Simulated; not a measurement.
SnS:
Space group Pnma (No. 62); a = 8.435 Å, b = 3.907 Å, c = 6.260 Å, α = 90.00°, β = 90.00°, γ = 90.00°

| atom | site | symmetry | x | y | z |
|---|---|---|---|---|---|
| Sn | 4c | .m. | 0.0141 | 0.7500 | 0.2362 |
| S | 4c | .m. | 0.1747 | 0.2500 | 0.4160 |

Relaxed at zero pressure with the unnamed program at the r²SCAN level (PAW).

**Question.** The volume is lowered by 6 % and shape and atoms relax at that volume. What pressure results, and how do the axes share the change?

**Answer.** 1.8 GPa; a -3.2 %, b -0.4 %, c -2.5 %; the energy rises by 8 meV/atom.

**Question.** Give the new structure.

**Answer.** 
Space group Pnma (No. 62); a = 8.1654 Å, b = 3.8902 Å, c = 6.1048 Å, α = 90.00°, β = 90.00°, γ = 90.00°

| atom | site | symmetry | x | y | z |
|---|---|---|---|---|---|
| Sn | 4c | .m. | 0.0073 | 0.7500 | 0.2291 |
| S | 4c | .m. | 0.1774 | 0.2500 | 0.4081 |

The phase is kept; no other phase was compared at this pressure.

Symmetry was held in the r²SCAN relaxation. The volume moved by 53 % from the start of the relaxation. Spin–orbit coupling is left out wherever it is not named.

Potentials: the later of the program's two PAW sets.
